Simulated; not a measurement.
A relaxed structure of AlP. Calculation: PBEsol (plane waves to 420 eV, PAW, scalar-relativistic).

```xyz
4
Lattice="3.5810 0.0000 0.0000 -1.7905 3.1013 0.0000 0.0000 0.0000 5.7216" Properties=species:S:1:pos:R:3 pbc="T T T"
Al     0.0000     0.0000     2.8608
Al     0.0000     0.0000     0.0000
P      1.7905     1.0338     4.2912
P      0.0000     2.0675     1.4304
```

Task: Determine the symmetry and give the standard cell with its independent sites.

Result: Space group P6₃/mmc (No. 194); a = b = 3.581 Å, c = 5.722 Å, α = β = 90.00°, γ = 120.00°

```csv
atom,site,symmetry,x,y,z
Al,2a,-3m.,0.0000,0.0000,0.0000
P,2c,-6m2,0.3333,0.6667,0.2500
```

This is the NiAs type.

Task: Give the shortest distances between elements (the closest pairs, up to four, under 3.6 Å).

Result: Al–P 2.51 Å; Al–Al 2.86 Å; P–P 3.53 Å.

| Property | Value |
|---|---|
| Volume per atom | 15.89 Å³ |
| Band gap | zero (metallic) |
| Density of states at the Fermi level | about 0.20 states/eV/atom (0.05 eV Fermi–Dirac broadening, 15×15×8 k-mesh) |

No spin polarisation in the result.

It was reached from a disturbed copy of a P2/m (No. 10) cell, against which it lies -0.37 eV/atom.

The relaxed structure has the type that AlP is known to take under pressure; here it was relaxed at zero pressure, from a generated start.
